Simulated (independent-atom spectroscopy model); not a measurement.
## X-ray reflectivity of VO₂ / InP

Simulated: specular X-ray reflectivity by Parratt recursion with Névot-Croce roughness and Henke factors; no beam divergence or background; θ is the grazing angle of incidence, not 2θ. Photon energy 8047.8 eV; layers from the top.

```
layer  density (g/cm³)  thickness (nm)  roughness of its top (nm)
  VO₂             4.25            54.4                       0.14
  InP             4.81       substrate                       0.96
```

```
θ (°)  log₁₀ R
 0.07    -0.01
 0.09    -0.02
 0.11    -0.02
 0.13    -0.03
 0.15    -0.03
 0.17    -0.04
 0.19    -0.04
 0.21    -0.05
 0.23    -0.06
 0.25    -0.08
 0.27    -0.12
 0.29    -0.28
 0.31    -0.63
 0.33    -0.88
 0.35    -1.11
 0.37    -1.26
 0.39    -1.37
 0.41    -1.57
 0.43    -1.62
 0.45    -1.72
 0.47    -1.88
 0.49    -1.92
 0.51    -1.99
 0.53    -2.13
 0.55    -2.19
 0.57    -2.22
 0.59    -2.32
 0.61    -2.42
 0.63    -2.44
 0.65    -2.48
 0.67    -2.60
 0.69    -2.65
 0.71    -2.66
 0.73    -2.72
 0.75    -2.82
 0.77    -2.84
 0.79    -2.86
 0.81    -2.93
 0.83    -3.01
 0.85    -3.02
```

The reflectivity stays below one half from 0.31° on. Away from its ends the grid shows no minima deeper than 0.02 in log₁₀ R, and log₁₀ R is -3.0 at 0.85°.
